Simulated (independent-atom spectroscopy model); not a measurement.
## Electron backscattering and penetration of Dy₂CuGe₂O₈

Material: Dy₂CuGe₂O₈, density 6.906 g/cm³ (from a DFT-relaxed cell). Monte Carlo simulation with 6000 electron tracks, free-atom Dirac elastic cross sections and the Joy-Luo stopping power; no straggling, secondaries or channelling.

Input settings:

```yaml
task: "sem"
elements: ["Dy", "Cu", "Ge", "O"]
counts: [2, 1, 2, 8]
density: 6.906   # g/cm^3
beam_energy: [2, 25, 50]   # keV
tilt: 70   # deg
```

Beam tilt 70° from the normal.

```csv
beam (keV),backscatter coefficient,mean exit energy / beam energy,depth holding 99 % of tracks (nm),median deposition depth (nm),radius holding 90 % of exits (nm)
2,0.56,0.75,32,6.4,22
25,0.62,0.83,1700,440,980
50,0.62,0.84,5500,1400,3100
```

Run: 1.5 s of CPU time on 1 thread of Intel(R) Xeon(R) Processor @ 2.60GHz (shared host), peak memory 0.87 GiB.
